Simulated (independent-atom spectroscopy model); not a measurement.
LaCu₂Sn₂: electron backscattering and penetration

Material: LaCu₂Sn₂, density 7.983 g/cm³ (from a cell in the Crystallography Open Database). Simulated by single-scattering Monte Carlo in a thick homogeneous target (6000 tracks per energy, so values carry statistical noise): Dirac partial-wave elastic cross sections of free atoms and continuous slowing down by the Joy-Luo formula, without straggling or secondary electrons. Tracks are followed down to 3 % of the beam energy or 100 eV, whichever is larger.

Beam tilt 70° from the normal.

```
beam (keV)  backscatter coefficient  mean exit energy / beam energy  depth holding 99 % of tracks (nm)  median deposition depth (nm)  radius holding 90 % of exits (nm)
         3                     0.62                            0.79                                 56                            12                                 34
        10                     0.64                            0.83                                340                            83                                200
        50                     0.65                            0.85                               4700                          1200                               2600
```

Run: 1.6 s of CPU time on 1 thread of Intel(R) Xeon(R) Processor @ 2.60GHz (shared host), peak memory 0.87 GiB.
